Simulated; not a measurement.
## All-electron single point on RuSe

Structure: RuSe in a generated model structure, strained or displaced out of its symmetry, 2 atoms, 10.68 Å³ an atom.

```
CELL_PARAMETERS angstrom
-0.68324 1.59768 2.04887
2.82465 0.37591 0.41983
-0.23223 2.17770 -1.70057
ATOMIC_POSITIONS crystal
Ru 0.13434 0.45749 0.10133
Se 0.67335 0.94623 0.61186
```

DFT with all electrons, full-potential LAPW; PBE, scalar-relativistic, point nuclei, basis target 0.25 meV an atom. Sampling: 3×3×3 Γ-centred k-points, Fermi–Dirac smearing of 0.15 eV. No spin polarisation. Zone sampling is far from converged. Atoms are numbered as listed.

Q: Predict forces, stress and pressure.

A: 
```tsv
atom	Fx (eV/Å)	Fy (eV/Å)	Fz (eV/Å)
Ru1	-0.243	1.178	1.015
Se2	0.243	-1.178	-1.015
```

Stress tensor (GPa, compression positive), pressure 142.26 GPa:
```
117.86  21.30  -8.02
 21.30 156.33  12.08
 -8.02  12.08 152.59
```

The cell is under very high pressure.

The PBE single point behind this (2 atoms in its input) took 9 s of wall time on one thread (processor not recorded). The command was `dft run in.yaml --backend cpu --pin off --plain --threads 1 --events-out e.ndjson --runs-dir o`. The host was shared, and the program was a development build.
